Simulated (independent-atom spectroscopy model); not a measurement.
Calculated thin-foil intensities (RBEB ionisation, xraylib yields and rates) for an ideal detector. Only a fixed set of main lines is modelled (Kα, Kβ; from Sc Lℓ, Lη, Lα, Lβ1-4,6,15, Lγ1-3; from Gd Mα and Mβ, which are rough), and Siegbahn partners within 80 eV are merged at their weighted mean. Lines under 0.5 % are left out. Conditions: 300 keV beam, spectrum up to 20 keV.

**Question.** Which composition gives this spectrum?

```
energy (keV)  relative intensity
       1.254               100.0
       3.188                0.76
       3.604                20.3
       3.844                 8.9
       3.915                 3.4
       4.101                 2.6
       4.349                 1.1
       4.600                0.70
```

In this model the signal per atom, relative to the largest, is 0.703 for the peak at 1.254, 1.00 for the peak at 3.604.

A. Mg₃Sb₂
B. Mg₁₅Sb
C. Mg₇Sb
D. Mg₂Sb₃

**Answer.** C. Assignments: 1.254 Mg Kα1,2, 3.188 Sb Lℓ, 3.604 Sb Lα1,2, 3.844 Sb Lβ1, 3.915 Sb Lβ3,4, 4.101 Sb Lβ2,15, 4.349 Sb Lγ1, 4.600 Sb Lγ2,3. Intensity over signal per atom gives Mg 100.0/0.703 ≈ 140, Sb 20.3/1.00 ≈ 20, in the ratio 7 : 1.
